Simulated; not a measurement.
This cell of HgS (zinc blende) is off equilibrium:

```yaml
crystal:
  lattice:
    - [0.00000, 5.92834, 5.92834]
    - [2.96417, 0.00000, 2.96417]
    - [2.96417, 2.96417, 0.00000]
  atoms:
    - { symbol: S, position: [0.37500, 0.77672, 0.73274] }
    - { symbol: S, position: [0.87500, 0.72328, 0.76726] }
    - { symbol: Hg, position: [0.00000, 0.96197, 0.02456] }
    - { symbol: Hg, position: [0.50000, 0.03803, 0.97544] }
```

These are r2SCAN (plane waves to 500 eV, PAW, scalar-relativistic) values and carry that method's errors. k mesh 5×10×10 (Γ-centred), Fermi-Dirac smearing 0.05 eV. Compression counts positive. With partly filled bands, energies and forces of such displacements shift with the k mesh and the smearing. At this level the bands of HgS touch or barely overlap. HgS was relaxed with its symmetry unable to fall. Spin-orbit coupling is left out, though Hg is heavy.

Problem. What forces act on the atoms (eV/Å, Cartesian)?

Solution. 
```csv
atom,Fx,Fy,Fz
S1,0.021,-0.017,-0.023
S2,0.025,-0.025,-0.012
Hg3,-0.008,-0.006,0.057
Hg4,-0.038,0.048,-0.022
```

(A displaced cell: forces are minus the slopes of the energy, force constants its curvatures, and phonons follow from these.)
